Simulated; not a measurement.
## Property card for two-dimensional Bi

Bi:
```yaml
crystal:
  lattice:
    - [4.57784, 0.00000, 0.00000]
    - [0.00000, 4.86058, 0.00000]
    - [0.00000, 0.00000, 33.00000]
  atoms:
    - { symbol: Bi, position: [0.00000, 0.02149, 0.55300] }
    - { symbol: Bi, position: [0.50000, 0.52149, 0.44700] }
    - { symbol: Bi, position: [0.50000, 0.59837, 0.53804] }
    - { symbol: Bi, position: [0.00000, 0.09837, 0.46196] }
```
Free-standing layer in the xy plane with vacuum along z and no interaction between images.

Method: PBE in a plane-wave PAW code. Lattice and atoms are relaxed at this level; other levels are named.

### Structure

| Property | Value |
|---|---|
| In-plane lattice | a = 4.578 Å, b = 4.861 Å |
| Distance between the outermost nuclei | 3.50 Å |

### Electronic structure

| Item | Result |
|---|---|
| Band gap | 0.07 eV (nearly direct: the direct gap is 0.07 eV) |
| Valence-band maximum | off the standard path, at k = (-0.032, 0.374, 0.000) |
| Conduction-band minimum | off the standard path, at k = (-0.030, 0.376, 0.000) |
| Ionisation potential (Kohn–Sham) | 3.69 eV |
| Electron affinity (Kohn–Sham) | 3.62 eV |
| Electron effective mass, in the valley off the standard path, at k = (-0.030, 0.376, 0.000) | 0.009 along x, 0.018 along y (mₑ) |
| Hole effective mass, in the valley off the standard path, at k = (-0.032, 0.374, 0.000) | 0.008 along x, 0.019 along y (mₑ) |
| Gap with spin–orbit coupling | 0.27 eV, indirect (the band order may be inverted). The valence-band maximum moves to k = (0, 0.31, 0) and the conduction-band minimum to k = (0.19, 0, 0), so the band edges and masses above hold only without spin–orbit coupling |

Space group Pmn2_1 (polar puckered (GeS)-type). The layer was typed in or built on a layer type; whether it exists free-standing was not checked. The PBE relaxation kept the symmetry of its start; whether a distortion lowers the energy is not shown. Scalar-relativistic: spin–orbit coupling is off unless named, which matters more the heavier the elements.

Potentials: the later of the program's two PAW sets.
